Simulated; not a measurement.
Lattice vibrations of NaYbS₂ at Γ

The calculation used DFT PBE, scalar-relativistic, plane waves, PAW. Plane waves to 420 eV; Γ-centred k mesh 12×12×12; Gaussian smearing of 0.10 eV. Collinear spin, site moments 0.0, 0.5, 0.1, 0.1 μB. Phonons by linear response, acoustic sum rule imposed.

Equilibrium structure at this level:
```
Na Yb S
1.0
     1.97974    1.14300    6.63844
    -1.97974    1.14300    6.63844
     0.00000   -2.28601    6.63844
Na Yb S
1 1 2
Direct
  0.00000 0.00000 0.00000
  0.50000 0.50000 0.50000
  0.75841 0.75841 0.75841
  0.24159 0.24159 0.24159
```

The structure comes from a generated guess, relaxed at this level; another structure or a mixture of phases may lie lower. In a metal, frequencies depend on the k mesh and the smearing, soft modes most. The open f shell has no Hubbard U here.

Question: Is this structure stable against zone-centre distortions?

Answer: Yes, at Γ: no optical mode is imaginary. Strains and other wave vectors aren't tested by this run.

Question: List the optical modes at Γ (i marks imaginary ones).

Answer:
| frequency (THz) | degeneracy |
| --- | --- |
| 3.49 | 2 |
| 5.09 | 1 |
| 5.77 | 2 |
| 5.82 | 2 |
| 6.33 | 1 |
| 7.44 | 1 |

The PBE phonon run behind this took 16 min of wall time on 3 threads of Intel Xeon at 2.7 GHz, with a peak memory of 4.9 GiB. The command was `dft run input.yaml --threads 3 --pin off --max-ram 7680MiB --backend cpu --events-out ev --progress --plain --runs-dir out`. The host was shared with other jobs. The program was a development build.
